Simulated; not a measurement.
Te$_{2}$Pt:
```cif
data_PtTe2
_chemical_formula_sum 'Te2 Pt1'
_space_group_name_H-M_alt 'P-3m1'
_space_group_IT_number 164
_space_group_name_Hall '-P 3 2"'
_cell_length_a 4.01998
_cell_length_b 4.01998
_cell_length_c 5.09066
_cell_angle_alpha 90.000
_cell_angle_beta 90.000
_cell_angle_gamma 120.000
loop_
_atom_site_label
_atom_site_type_symbol
_atom_site_symmetry_multiplicity
_atom_site_Wyckoff_symbol
_atom_site_fract_x
_atom_site_fract_y
_atom_site_fract_z
_atom_site_occupancy
Te1 Te 2 d 0.33333 0.66667 0.26328 1
Pt1 Pt 1 a 0.00000 0.00000 0.00000 1
```

Relaxed at zero pressure with the unnamed program at the LDA level (PAW).

### Question
The volume is raised by 9 % and shape and atoms relax at that volume. What pressure results, and how do the axes share the change?

### Answer
-3.4 GPa; a 0.7 %, b 0.7 %, c 7.5 %; the energy rises by 27 meV/atom.

### Question
Give the new structure.

### Answer

Space group P-3m1 (No. 164); a = b = 4.048 Å, c = 5.473 Å, α = β = 90.00°, γ = 120.00°

| atom | site | symmetry | x | y | z |
|---|---|---|---|---|---|
| Te | 2d | 3m. | 0.3333 | 0.6667 | 0.2457 |
| Pt | 1a | -3m. | 0.0000 | 0.0000 | 0.0000 |

The phase is kept; no other phase was compared at this pressure.

The cell was relaxed with LDA under the symmetry of its start; of distortions, only those at the zone centre were tested. The run is not spin-polarised. A crystal of weakly bound layers computed without a dispersion correction: the cell and the soft elastic constants depend strongly on that. Scalar-relativistic: spin–orbit coupling is off unless named, which matters more the heavier the elements.

Potentials: the later of the program's two PAW sets.
